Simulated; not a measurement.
Suppose Cr2SiC takes space group P4mm (No. 99), with Cr on 1b and 1b; Si on 1a; C on 1a.

Theory: DFT PBE, scalar-relativistic, plane waves, PAW. Cutoff 420 eV, Γ-centred mesh, Gaussian smearing, no spin polarisation.

Formation energies are uncorrected and refer to the elements' standard structures at the same level.

Task: Which cell and coordinates does it relax to?

Result:

Space group P4mm (No. 99). a = 2.735 Å, b = 2.735 Å, c = 6.030 Å, α = 90.00°, β = 90.00°, γ = 90.00°
| atom | site | symmetry | x | y | z |
| --- | --- | --- | --- | --- | --- |
| Cr | 1b | 4mm | 0.5000 | 0.5000 | 0.4509 |
| Cr | 1b | 4mm | 0.5000 | 0.5000 | 0.1220 |
| Si | 1a | 4mm | 0.0000 | 0.0000 | 0.7028 |
| C | 1a | 4mm | 0.0000 | 0.0000 | 0.0150 |

Around Cr on its first site lie 1 Cr at 1.98 Å and 4 Si at 2.46 Å; Cr on its second site has 1 Cr at 1.98 Å and 4 C at 2.04 Å; Si has 1 C at 1.88 Å and 4 Cr at 2.46 Å; C has 1 Si at 1.88 Å and 4 Cr at 2.04 Å. Another local minimum with the same sites may exist.

Task: And its energy and gap?

Result: The formation energy is +0.25 eV/atom. The gap on the 16×16×8 mesh of the 4-atom cell is 0 eV (a metal). It can't be a ground state, since the elements alone are lower.

The last run used Gaussian smearing of 0.10 eV. The reference form of C is held partly by dispersion forces, which this level lacks. Symmetry constrained the relaxation, so the result can be a saddle point.

Wall time of the runs with 4 atoms in the input, where recorded: PBE single point, 18 s; PBE cell relaxation (2 runs), 2.7 min each. They ran on one thread of Arm Neoverse V1. Launch command: `dft run input.yaml --threads 1 --pin off --max-ram 2560MiB --backend cpu --events-out ev --progress --plain --runs-dir out`. This isn't a like-for-like benchmark. The hosts were shared, and the program was a development build.
